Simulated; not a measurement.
Input:

Input:
```yaml
crystal:
  lattice:
    - [-1.5679846925, 1.5679846925, 1.5679846925]
    - [1.5679846925, -1.5679846925, 1.5679846925]
    - [1.5679846925, 1.5679846925, -1.5679846925]
  atoms:
    - { symbol: W, position: [0.0, 0.0, 0.0] }
kpoints:
  mp_grid: { grid: [18, 18, 18] }
basis: { xc_grid: 2 }
hamiltonian:
  xc: lda
  pseudopotentials: { kind: paw }
scf:
  occupations: { method: gaussian, width: 0.1 }
relax:
  f_tol: 0.01
  max_steps: 60
  cell: { stress_tol: 0.015 }
output: { eigenvalues: true }
```

Output (shortened):

```
Pseudopotential: W, paw, valence charge 14
Functional definition: SPW92
Crystal: 1 atoms, lattice volume = 15.420 Å³
Basis set: ecut = 420 eV, 321 PW (Γ), exchange–correlation on 40×40×40 points (8 copies of the dense FFT grid, shifted against one another)
Bands: 11, of which v1, the nominal top of the filled ones, is band 7 counted from 1 (6 counted from 0)
Symmetry: 48 space group operations
Space group: Im-3m (ITA 229), of the structure as read, at distance tolerance 2.5e-5 Å
k-points: 195 of 5832
SCF iter   1: F=—  HF=-10129.843793 eV  |F-HF|=—  |Δ(HF+E_count)|=         —  Δρ=4.78e-3  dr2=2.35e-3  ethr=1.77e-3  ⟨swp⟩=5.0  Hψ=11292  notcnv=0
preconditioner: auto → none
SCF iter   2: F=—  HF=-10129.842757 eV  |F-HF|=—  |Δ(HF+E_count)|=   1.04e-3  Δρ=2.06e-3  dr2=2.32e-4  ethr=1.68e-5  ⟨swp⟩=1.8  Hψ=4095  notcnv=0
SCF iter   3: F=—  HF=-10129.842769 eV  |F-HF|=—  |Δ(HF+E_count)|=   1.23e-5  Δρ=5.36e-4  dr2=1.05e-5  ethr=1.65e-6  ⟨swp⟩=2.1  Hψ=2632  notcnv=0
SCF iter   4: F=—  HF=-10129.842771 eV  |F-HF|=—  |Δ(HF+E_count)|=   1.41e-6  Δρ=3.66e-5  dr2=1.58e-7  ethr=7.51e-8  ⟨swp⟩=1.7  Hψ=2729  notcnv=0
iter 5 did not close the SCF: its close was put off for the readings that it lacked (scf_convergence_deferred on its scf_iter line)
SCF iter   5: F=-10129.842771 eV  HF=-10129.842771 eV  |F-HF|=7.82e-11  |Δ(HF+E_count)|=   7.79e-8  Δρ=3.38e-6  dr2=4.07e-10  ethr=1.13e-9  ⟨swp⟩=2.0  Hψ=3235  notcnv=0
SCF iter   6: F=-10129.842771 eV  HF=-10129.842771 eV  |F-HF|=3.64e-12  |Δ(HF+E_count)|=  5.46e-12  Δρ=2.05e-7  dr2=2.75e-12  ethr=2.90e-12  ⟨swp⟩=1.3  Hψ=6224  notcnv=0
SCF 1 converged in 6 iterations: F = -10129.842771 eV  dr2 = 2.75e-12
relax step   1: F+E_penalty+E_count = -10129.84277076 eV  Δ(F+E_penalty+E_count) = +0.000e0 eV  max|allowed force component| = 0.000e0 eV/Å  Δτ_max = 0.0000 Å  P = -0.031 GPa  Ω = 15.420 Å³  (6 SCF iters, dr2 threshold 1.00e-7 eV, accepted)
Crystal: 1 atoms, lattice volume = 15.415 Å³
iter 1 solved again at ethr=1.36e-10 eV; its pass at ethr=3.10e-3 eV (dr2=1.91e-8 eV) is discarded
SCF iter   1: F=—  HF=-10129.842771 eV  |F-HF|=—  |Δ(HF+E_count)|=         —  Δρ=1.13e-5  dr2=5.19e-9  ethr=1.36e-10  ⟨swp⟩=2.3  Hψ=14331  notcnv=0
preconditioner: auto → none
SCF iter   2: F=-10129.842771 eV  HF=-10129.842771 eV  |F-HF|=1.04e-9  |Δ(HF+E_count)|=   1.96e-9  Δρ=5.31e-6  dr2=9.13e-10  ethr=1.77e-11  ⟨swp⟩=2.1  Hψ=7508  notcnv=0
SCF 2 converged in 2 iterations: F = -10129.842771 eV  dr2 = 9.13e-10
relax step   2: F+E_penalty+E_count = -10129.84277130 eV  Δ(F+E_penalty+E_count) = -5.421e-7 eV  max|allowed force component| = 0.000e0 eV/Å  Δτ_max = 0.0000 Å  P = +0.080 GPa  Ω = 15.415 Å³  energy of the carried Pulay correction = +1.308e-6 eV  (2 SCF …
Crystal: 1 atoms, lattice volume = 15.419 Å³
iter 1 solved again at ethr=5.09e-11 eV; its pass at ethr=3.10e-3 eV (dr2=7.12e-9 eV) is discarded
SCF iter   1: F=—  HF=-10129.842771 eV  |F-HF|=—  |Δ(HF+E_count)|=         —  Δρ=3.14e-6  dr2=7.31e-10  ethr=5.09e-11  ⟨swp⟩=2.3  Hψ=14414  notcnv=0
preconditioner: auto → none
SCF iter   2: F=—  HF=-10129.842771 eV  |F-HF|=—  |Δ(HF+E_count)|=  2.16e-10  Δρ=1.18e-6  dr2=5.07e-11  ethr=5.22e-12  ⟨swp⟩=2.0  Hψ=3424  notcnv=0
SCF iter   3: F=—  HF=-10129.842771 eV  |F-HF|=—  |Δ(HF+E_count)|=  3.09e-11  Δρ=3.14e-7  dr2=3.09e-12  ethr=3.62e-13 (applied; sched 1.00e-12)  ⟨swp⟩=2.3  Hψ=2618  notcnv=0
SCF iter   4: F=-10129.842771 eV  HF=-10129.842771 eV  |F-HF|=0.00e0  |Δ(HF+E_count)|=  3.64e-12  Δρ=1.60e-8  dr2=1.04e-14  ethr=1.00e-12  ⟨swp⟩=4.5  Hψ=7134  notcnv=0
SCF 3 converged in 4 iterations: F = -10129.842771 eV  dr2 = 1.04e-14
relax step   3: F+E_penalty+E_count = -10129.84277127 eV  Δ(F+E_penalty+E_count) = -5.121e-7 eV  max|allowed force component| = 0.000e0 eV/Å  Δτ_max = 0.0000 Å  P =  0.000 GPa  Ω = 15.419 Å³  energy of the carried Pulay correction = +3.703e-7 eV  (4 SCF iters, accepted)
Crystal: 1 atoms, lattice volume = 15.419 Å³
iter 1 solved again at ethr=5.71e-8 eV; its pass at ethr=3.10e-3 eV (dr2=7.99e-6 eV) is discarded
SCF iter   1: F=—  HF=-10129.842771 eV  |F-HF|=—  |Δ(HF+E_count)|=         —  Δρ=3.78e-7  dr2=8.63e-12  ethr=5.71e-8  ⟨swp⟩=3.0  Hψ=17348  notcnv=0
preconditioner: auto → none
SCF iter   2: F=—  HF=-10129.842771 eV  |F-HF|=—  |Δ(HF+E_count)|=   2.72e-7  Δρ=2.08e-7  dr2=3.36e-12  ethr=6.17e-14 (applied; sched 1.00e-12)  ⟨swp⟩=4.0  Hψ=5201  notcnv=0
SCF iter   3: F=—  HF=-10129.842771 eV  |F-HF|=—  |Δ(HF+E_count)|=  1.82e-12  Δρ=1.28e-7  dr2=1.09e-12  ethr=2.40e-14 (applied; sched 1.00e-12)  ⟨swp⟩=1.0  Hψ=2145  notcnv=0
SCF iter   4: F=-10129.842771 eV  HF=-10129.842771 eV  |F-HF|=9.09e-12  |Δ(HF+E_count)|=  3.64e-12  Δρ=8.01e-8  dr2=4.02e-13  ethr=1.00e-12  ⟨swp⟩=4.5  Hψ=7209  notcnv=0
SCF 4 converged in 4 iterations: F = -10129.842771 eV  dr2 = 4.02e-13
relax step   4: F+E_penalty+E_count = -10129.84277127 eV  Δ(F+E_penalty+E_count) = -5.457e-12 eV  max|allowed force component| = 0.000e0 eV/Å  Δτ_max = 0.0000 Å  P =  0.000 GPa  Ω = 15.419 Å³  stress off target by 4.87e-5 GPa  SCF on the basis re-selected at …
basis re-selected at this cell: Δ(F+E_penalty+E_count) = -5.457e-12 eV, ΔP =  0.000 GPa vs the last step
SCF converged after 4 iterations
Stability not checked: this state was not tested for a lower state beside it, because too few of the mixer's solves of this state at the end of the SCF gave a …
Free energy (F): -10129.842771 eV
Harris-Foulkes:  -10129.842771 eV  (|F-HF|=9.09e-12)
Internal energy: -10129.839097 eV  (E = F + TS)
E sigma→0 (E₀):  -10129.840934 eV
Entropy (-TS):   -0.003674 eV (-3.674 meV/atom)
Fermi energy:    22.964958 eV
--- Per-component energies (eV) ---
  E_band       = -76.457812
  E_kinetic    = 452.039563
  E_local      = -586.026612  (includes V_loc(G=0)·N_el)
  E_nonlocal   = 6.339006
  E_hartree    = 210.584774
  E_xc         = -265.650653
  E_vxc        = -239.715423  (∫ρ·V_xc dr)
  E_paw        = -8309.726453  (= ΣΔE_a)
  E_vpaw       = -130.263815  (= ΣTr[D̂ρ^β])
  E_aug_tail   = -0.000070  (compensation charges beyond the density's cutoff)
  E_ewald      = -1637.681805
  E_core_change = 0.283153  (= ΣΔE_core)
  E_smearing   = -0.003674  (= −TS)
  E_closure    =  0.000000  (closes the sum)
  Σ components = -10129.842771   (vs F -10129.842771, Δ=0.00e0)
  [band-id]    e_kinetic+e_local+e_nonlocal+2·e_hartree+e_vxc+e_vpaw+e_augmentation_tail = -76.457803   (vs E_band -76.457812, Δ=9.05e-6)
--- Forces (eV/Å), atoms counted from 1 ---
  atom   1  W      0.00000000     0.00000000     0.00000000
  max |Σ_I F_I| component: 0.0 eV/Å
--- Stress (GPa, compression-positive) ---
       -0.000049       0.000000       0.000000
        0.000000      -0.000049       0.000000
        0.000000       0.000000      -0.000049
  P = ⅓ Tr σ =  0.0000 GPa ( 0.000 kbar)
--- Band table (eV; the first three rows and the last of 195) ---
  k-point 0: bands = ["-51.0921", "-14.6282", "-14.6282", "-14.6282", "13.2387", "21.6654", "21.6654", "21.6654", "25.2224", "25.2224", "37.6525"]
  k-point 1: bands = ["-51.0875", "-14.6748", "-14.6426", "-14.6284", "13.3945", "21.5711", "21.6461", "21.8161", "25.0692", "25.2239", "37.7858"]
  k-point 2: bands = ["-51.0743", "-14.8075", "-14.6839", "-14.6292", "13.8434", "21.3108", "21.5600", "22.2633", "24.7426", "25.2359", "38.1235"]
  k-point 194: bands = ["-50.8253", "-15.6179", "-15.6179", "-15.6179", "16.9112", "16.9112", "28.3164", "28.3164", "28.3164", "31.5284", "31.5284"]
--- Relaxed structure (3 steps of the walk, 2 accepted, 1 SCFs on fresh bases) ---
  F+E_penalty+E_count = -10129.84277127 eV   max|allowed force component| = 0.000e0 eV/Å   (the final SCF, on the basis selected at the relaxed cell)
  cell:  # Å, volume = 15.4186 Å³
    - [-1.567935783051135, 1.567935783051135, 1.567935783051135]
    - [1.567935783051135, -1.567935783051135, 1.567935783051135]
    - [1.567935783051135, 1.567935783051135, -1.567935783051135]
  atoms:
    - { symbol: W, position: [0.0, 0.0, 0.0] }
```

Cost: roughly 7 core-seconds on shared cores.

The LDA relaxation kept the symmetry of its start. No spin polarisation was allowed. Scalar-relativistic: spin–orbit coupling is off unless named, which matters more the heavier the elements.

Potentials: the later of the program's two PAW sets.

The program is a plane-wave DFT code.
